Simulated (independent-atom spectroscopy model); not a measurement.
**X-ray reflectivity of La₂O₃ / GaN**

Model calculation of the specular X-ray reflectivity by Parratt recursion with Névot-Croce roughness and Henke factors; no beam divergence or background; θ is the grazing angle of incidence, not 2θ. Photon energy 6930.3 eV; layers from the top.

```csv
layer,density (g/cm³),thickness (nm),roughness of its top (nm)
La₂O₃,5.8,7.35,0.4
GaN,6.15,substrate,0.78
```

```
θ (°)  log₁₀ R
  0.1    -0.04
 0.15    -0.07
  0.2    -0.10
 0.25    -0.14
  0.3    -0.19
 0.35    -0.30
  0.4    -0.95
 0.45    -1.50
  0.5    -1.61
 0.55    -1.69
  0.6    -1.80
 0.65    -1.93
  0.7    -2.08
 0.75    -2.25
  0.8    -2.43
 0.85    -2.63
  0.9    -2.83
 0.95    -3.00
    1    -3.14
 1.05    -3.22
  1.1    -3.27
 1.15    -3.30
  1.2    -3.33
 1.25    -3.38
  1.3    -3.44
 1.35    -3.52
  1.4    -3.61
 1.45    -3.72
  1.5    -3.84
 1.55    -3.95
  1.6    -4.06
 1.65    -4.15
  1.7    -4.22
 1.75    -4.27
  1.8    -4.31
 1.85    -4.35
  1.9    -4.39
 1.95    -4.44
    2    -4.50
 2.05    -4.56
```

The reflectivity stays below one half from 0.4° on. Away from its ends the grid shows no minima deeper than 0.02 in log₁₀ R, and log₁₀ R is -4.6 at 2.05°.
